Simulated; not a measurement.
**201Hg nuclear quadrupole resonance in HgTe under strain**

Cell: an entry of the Crystallography Open Database (COD), relaxed with PBE at fixed cell and then changed (z compressed by 1 %, ions relaxed).

```yaml
crystal:
  lattice:
    - [0.00000, 3.22350, 3.19127]
    - [3.22350, 0.00000, 3.19127]
    - [3.22350, 3.22350, 0.00000]
  atoms:
    - { symbol: Hg, position: [0.00000, 0.00000, 0.00000] }
    - { symbol: Te, position: [0.25000, 0.25000, 0.25000] }
```

Atoms are numbered from 1 in the order listed; like atoms form one site, named after its first atom.

Method: Kohn–Sham DFT, PBE, plane waves and PAW, scalar-relativistic, 420 eV cutoff, Γ-centred 13×13×13 k-points, Fermi–Dirac smearing 0.05 eV.

201Hg: I = 3/2, Q = 387.0 mb (year-2017 value). Static lattice, zero field.

(1) Predict the zero-field 201Hg lines of each site.

## Answers

(1) For I = 3/2 there is one line, ν = (|C_Q|/2)(1 + η²/3)^½.

```csv
site,atoms,V_zz (10²¹ V/m²),C_Q (MHz),η,line frequencies (MHz)
Hg,1,0.57,5.30,0.00,2.65
```

An axis of threefold or higher order runs through Hg, so V_zz lies along it and η is zero.

The run finds no gap above 0.1 eV (a metal, or nearly one), so the gradients can move by 10 % or more with the k-mesh. Spin–orbit coupling is left out, which by the program's warning shifts gradients at and beside heavy atoms such as Hg by some per cent, and by up to a factor of two. Semilocal functionals make gaps too small and can close them, so the real compound need not be a metal.

Timing: the run behind this (2 atoms in its input) needed 19 s of wall time on one thread of AMD EPYC 9R14 (Zen 4), with a peak memory of 0.67 GiB. Launch command: `dft run input.yaml --threads 1 --pin off --max-ram 3072MiB --backend cpu --events-out ev --progress --plain --runs-dir out`. The host was shared with other jobs. The program was a development build.
